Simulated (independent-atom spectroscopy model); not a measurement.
Simulated without chemical shifts from Dirac-Slater cross sections, dipole angular factors and TPP-2M paths; analyser transmission is flat. The TPP-2M gap parameter is set to 0, which shortens the paths if the solid is an insulator. Listed are full shells bound by more than 14 eV, with kinetic energy above 150 eV and area above 1 % of the strongest (a doublet is listed only if both partners pass the cuts on binding and kinetic energy, and then whole if its stronger partner passes 1 %); Auger lines and the 2s levels of N, O and F are left out, and shallow levels are bands in real solids. Conditions: photon energy 1486.7 eV, 54.7° between source and analyser; density 21.746 g/cm³.

Task: Every element of the compound shows at least one peak. Which elements are present, and in what ratio?

| binding energy (eV) | relative intensity |
| --- | --- |
| 31.4 | 19.3 |
| 33.6 | 15.2 |
| 36.8 | 2.9 |
| 45.3 | 1.3 |
| 48.0 | 10.4 |
| 60.8 | 80.7 |
| 63.0 | 4.5 |
| 63.8 | 63.4 |
| 75.6 | 1.3 |
| 95.2 | 4.5 |
| 243.5 | 30.5 |
| 255.9 | 20.9 |
| 296.3 | 100.0 |
| 311.9 | 68.1 |
| 423.6 | 14.7 |
| 490.4 | 5.7 |
| 495.8 | 45.6 |
| 577.8 | 16.3 |
| 594.1 | 4.6 |
| 691.1 | 13.2 |

In this model the signal per atom, relative to the largest, is 0.916 for the peak at 243.5, 1.00 for the peak at 296.3.

Result: Ir₃W. Assignments: 31.4 W 4f7/2, 33.6 W 4f5/2, 36.8 W 5p3/2, 45.3 W 5p1/2, 48.0 Ir 5p3/2, 60.8 Ir 4f7/2, 63.0 Ir 5p1/2, 63.8 Ir 4f5/2, 75.6 W 5s, 95.2 Ir 5s, 243.5 W 4d5/2, 255.9 W 4d3/2, 296.3 Ir 4d5/2, 311.9 Ir 4d3/2, 423.6 W 4p3/2, 490.4 W 4p1/2, 495.8 Ir 4p3/2, 577.8 Ir 4p1/2, 594.1 W 4s, 691.1 Ir 4s. Intensity over signal per atom gives W 30.5/0.916 ≈ 33, Ir 100.0/1.00 ≈ 100, in the ratio 1 : 3.
